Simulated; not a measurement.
# ScGa2: input and output

The input, for the program (plane waves, PAW):

```yaml
crystal:
  lattice:
    - [-2.094045, 3.345414, 4.002964]
    - [4.18809, 0.0, 0.0]
    - [2.094045, 3.345414, -4.002964]
  atoms:
    - { symbol: Ga, position: [0.202, 0.159, 0.884] }
    - { symbol: Ga, position: [0.616, 0.159, 0.298] }
    - { symbol: Ga, position: [0.798, 0.841, 0.116] }
    - { symbol: Ga, position: [0.384, 0.841, 0.702] }
    - { symbol: Sc, position: [0.807, 0.557, 0.693] }
    - { symbol: Sc, position: [0.193, 0.443, 0.307] }
  symmetry: { tolerance: 0.0003 }
kpoints:
  mp_grid: { grid: [3, 3, 3], shift: [0, 0, 0] }
magnetization:
  spin_polarized: false
scf:
  occupations: { method: gaussian, width: 0.1294 }
hamiltonian:
  pseudopotentials: { kind: paw }
  xc: pbe0
basis:
  ecutwfc: 420
  fft_grid_basis: typed
output:
  forces: true
  stress: true
  eigenvalues: true
  bader: true
  populations: true
  elf: true
  write_potential: true
  volumetric_format: npy
  dos:
    e_range: [-12, 8]
    de: 0.05
    projected: { site_lists: { Ga: [Ga], Sc: [Sc] } }
```

Excerpt of what it printed:

```
SCF iter   1: F=—  Δρ=3.35e-3  dr2=2.35e-2
SCF iter   2: F=—  Δρ=1.25e-3  dr2=2.27e-3
SCF iter   3: F=—  Δρ=6.87e-4  dr2=4.34e-4
SCF iter   4: F=—  Δρ=3.36e-4  dr2=8.56e-5
SCF iter   5: F=—  Δρ=1.22e-4  dr2=1.12e-5
SCF iter   6: F=—  Δρ=3.23e-5  dr2=6.38e-7
SCF iter   7: F=—  Δρ=6.87e-6  dr2=7.38e-8
SCF iter   8: F=—  Δρ=2.35e-6  dr2=4.57e-9
SCF iter   9: F=—  Δρ=9.08e-7  dr2=5.91e-10
SCF iter  10: F=-19406.8942 eV  Δρ=2.45e-7  dr2=7.97e-11
…
SCF iter   7: F=—  Δρ=1.85e-6  dr2=4.01e-7
SCF iter   8: F=—  Δρ=6.33e-6  dr2=1.44e-7
SCF iter   9: F=—  Δρ=4.58e-6  dr2=4.22e-8  defer=1
SCF iter  10: F=—  Δρ=1.04e-6  dr2=2.66e-9  defer=2
SCF iter  11: F=—  Δρ=3.88e-7  dr2=3.32e-10  defer=3
SCF iter  12: F=-19409.6369 eV  Δρ=1.82e-7  dr2=1.42e-10
hybrid outer 4: dexx = +1.023e-4 eV, tail = 9.94e-6 eV, Δε = 1.03e-1 eV (about 2.63e-2 eV left of the loop's levels), ΔF = 1.36e-3 eV/Å (tail 8.11e-4)
SCF iter   1: F=—  Δρ=1.32e-6  dr2=1.76e-9
SCF iter   2: F=-19409.6369 eV  Δρ=6.11e-7  dr2=2.56e-10  defer=2
hybrid outer 5: dexx = +3.909e-9 eV, tail = 6.41e-10 eV, Δε = 4.94e-5 eV (about 6.04e-6 eV left of the loop's levels), ΔF = 1.65e-4 eV/Å (tail 5.77e-5)
Free energy (F): -19409.6369 eV
Frozen-core exchange: fock
Harris-Foulkes:  -19409.6369 eV  (|F-HF|=6.55e-11)
Internal energy: -19409.6368 eV  (E = F + TS)
E sigma→0 (E₀):  -19409.6368 eV
Entropy (-TS):    0.0000 eV (-0.008 meV/atom)
Fermi energy:    10.9053 eV
--- Stress (GPa, compression-positive) ---
       -3.6142       0.0000       0.0000
        0.0000      -5.9219       0.0000
        0.0000       0.0000      -3.0591
  P = ⅓ Tr σ = -4.1984 GPa (-41.984 kbar)
--- Löwdin populations: 6 sites ---
  site symbol       q [e]
     0     Ga     13.4109
     1     Ga     13.4109
     2     Ga     13.4109
     3     Ga     13.4109
     4     Sc     10.0898
     5     Sc     10.0898
  spilling = 0.0024 (of n_electrons = 74.0000)
--- Bader charges: 6 sites ---
  site symbol  charge [e]  shift [e]
     0     Ga     -0.7290     0.0000
     1     Ga     -0.7290     0.0000
     2     Ga     -0.7289     0.0000
     3     Ga     -0.7290     0.0000
     4     Sc      1.4580     0.0001
     5     Sc      1.4580     0.0001
```

Total energies depend on the potentials used, so only differences within one code and one set of settings carry meaning.

Origin: a database entry at a rescaled volume. Caveats: the exchange threshold is loose for a stress; the SCF threshold is loose for a stress; hybrid functional on a coarse k mesh.

The run behind this (6 atoms in its input) took 84 s (wall time) on 2 threads (processor not recorded). The program was a development build.
